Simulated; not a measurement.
Q: Monolayer PS (capped phosphorene-type, Pmna in the vacuum cell, 8 atoms) is relaxed with DFT-r²SCAN+D4 with PAW potentials. What in-plane lattice and thickness result?

A: a = 3.476 Å, b = 4.209 Å; 7.18 Å between the outermost nuclei.

Electronic character: metallic. Work function: 4.46 eV. Bader charges: P +0.33, S -0.33 e.

The layer was typed in or built on a layer type; whether it exists free-standing was not checked. Symmetry was held in the r²SCAN+D4 relaxation; whether a distortion lowers the energy is not shown.

Potentials: the later of the program's two PAW sets.
